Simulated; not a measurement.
The relaxed structure here is a generated cell of Hg: the first start was made by placing the elements on the sites of a structure type, and the end was not matched to a known phase here, so it may be hypothetical.

The end point of a relaxation of Hg. Space group I4/mmm (No. 139). The numbers are results of PBEsol (plane waves to 420 eV, PAW, scalar-relativistic), not measurements.

```xyz
1
Lattice="-1.8558 1.8558 1.7382 1.8558 -1.8558 1.7382 1.8558 1.8558 -1.7382" Properties=species:S:1:pos:R:3 pbc="T T T"
Hg     0.0000     0.0000     0.0000
```

```yaml
volume_per_atom: 23.95 Å³
band_gap: zero (metallic)
Density of states at the Fermi level: about 0.19 states/eV/atom (0.05 eV Fermi–Dirac broadening, 18×18×18 k-mesh)
shortest_distances: Hg–Hg 3.15 Å
k-mesh: 18×18×18
```

No spin polarisation in the result.

The run could not lose the symmetry of its start, so the end can be a saddle point.
